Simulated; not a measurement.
This cell of hypothetical SiSe$_{2}$ (2H-MoS2 type, space group P6_3/mmc) is off equilibrium:

```
CELL_PARAMETERS angstrom
      3.53221     0.00000     0.00000
     -1.76611     3.05899     0.00000
      0.00000     0.00000    11.46760
ATOMIC_POSITIONS crystal
  Si 0.33333 0.66667 0.25000
  Si 0.66667 0.33333 0.75000
  Se 0.33333 0.66667 0.61266
  Se 0.66667 0.33333 0.11266
  Se 0.66667 0.33333 0.38734
  Se 0.33333 0.66667 0.88734
```

Method: PBE-D3(BJ) (plane waves to 420 eV, PAW, scalar-relativistic). k mesh 15×15×4 (Γ-centred), Fermi-Dirac smearing 0.05 eV. The energy includes the smearing's −TS. Compression counts positive. SiSe2 was placed on the 2H-MoS2 prototype; in this space group it isn't among the measured cells at hand, so it is a hypothetical phase, unless it forms under other conditions; the measured ambient cells at hand have space group No. 72. SiSe2 was relaxed with its symmetry unable to fall.

Q: Give the stress tensor in GPa and the pressure.

A: 
```
   -3.2      0.0      0.0
    0.0     -3.2      0.0
    0.0      0.0     -1.7
```
The pressure, a third of the trace, is -2.7 GPa.

Q: It is the relaxed cell scaled evenly to V/V₀ = 1.048, atoms relaxed where free. What is its energy relative to the relaxed cell?

A: 8 meV/atom.

(A scan under strain: stresses follow from slopes of the energy per volume, elastic moduli from its curvatures.)
